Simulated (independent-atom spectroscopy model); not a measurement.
Simulated characterisation of Sr₂TaN₃

Density 6.17 g/cm³ (from a DFT-relaxed cell); formula mass 398 g/mol; mass fractions Sr 44.0 %, Ta 45.4 %, N 10.6 %.

**Neutron scattering length density.** Computed from tabulated neutron scattering lengths and cross sections; absorption goes as the wavelength, and magnetic scattering is left out.

Wavelength 10 Å.

```
Scattering length density                                : 4.57 × 10⁻⁶ Å⁻²
Critical q                                               : 0.0152 Å⁻¹
Absorption coefficient                                   : 1.50 cm⁻¹
Incoherent coefficient                                   : 0.0152 cm⁻¹
N × coherent cross section (no crystal structure)        : 0.480 cm⁻¹
1/e length, absorption and incoherent                    : 6.61 mm
X-ray scattering length density at Cu Kα (rₑNΣf₁, Henke) : 43.1 × 10⁻⁶ Å⁻²
```

**Ion backscattering.** Simulated ion backscattering from a thin film (Rutherford cross sections with L'Ecuyer screening, mean atomic weights, no energy loss or resonances); ideal resolution, and atoms about as light as the ion give no peak.

Conditions: 2 MeV ⁴He ions, scattering angle 160°.

```
energy (keV)  assignment  relative intensity  kinematic factor  cross section (b/sr)
         639           N                 2.4            0.3194                0.0574
        1675          Sr                54.5            0.8375                  1.97
        1836          Ta               100.0            0.9178                  7.22
```
